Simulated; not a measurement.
W₂Cl₂N:
```
CELL_PARAMETERS angstrom
      3.10916     0.00000     0.00000
     -1.55458     2.69261     0.00000
      0.00000     0.00000    38.00000
ATOMIC_POSITIONS crystal
  Cl 0.00000 0.00000 0.42060
  W  0.66667 0.33333 0.47019
  N  0.00000 0.00000 0.50000
  W  0.33333 0.66667 0.52981
  Cl 0.00000 0.00000 0.57940
```
The layer is periodic in x and y and isolated along z.

Relaxed with r²SCAN+D4.

Q: All from plane-wave PAW r²SCAN+D4, unless another level is named. Give the electronic character.

A: metallic.

Q: Next, the work function?

A: 4.23 eV.

Q: Next, the gap with spin–orbit coupling?

A: none.

Space group P-3m1 (M2XT2 MXene (hcp sites)-type). The layer was typed in or built on a layer type; whether it exists free-standing was not checked. Symmetry was held in the r²SCAN+D4 relaxation; its stability against distortions is not shown here. The workflow began spin-polarised and lost its moments. Spin–orbit coupling is left out wherever it is not named.

Potentials: the later of the program's two PAW sets.
